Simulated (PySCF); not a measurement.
# CHCl2+ cation (charge +1, singlet; SMILES Cl[CH+]Cl): values from several kinds of calculation

| quantity | value | level | conditions |
|---|---|---|---|
| highest occupied level | -19.69 eV | HF/def2-TZVPD, PySCF | [1] |
| highest occupied level | -14.92 eV | PBE/def2-TZVPD, PySCF | [2] |
| highest occupied level | -16.39 eV | PBE0/def2-TZVPD, PySCF | [2] |
| mean static polarisability | 34.3 bohr³ | HF/def2-TZVPD, PySCF | [1] |
| mean static polarisability | 36.7 bohr³ | PBE/def2-TZVPD, PySCF | [2] |
| mean static polarisability | 35.9 bohr³ | PBE0/def2-TZVPD, PySCF | [2] |
| orbital gap | 13.27 eV | HF/def2-TZVPD, PySCF | [1] |
| orbital gap | 3.55 eV | PBE/def2-TZVPD, PySCF | [2] |
| orbital gap | 5.94 eV | PBE0/def2-TZVPD, PySCF | [2] |

[1] gas phase, geometry B3LYP-D3(BJ)/def2-TZVP. [2] gas phase, geometry r2SCAN-D4/def2-TZVP.

Read each number with its level of theory.
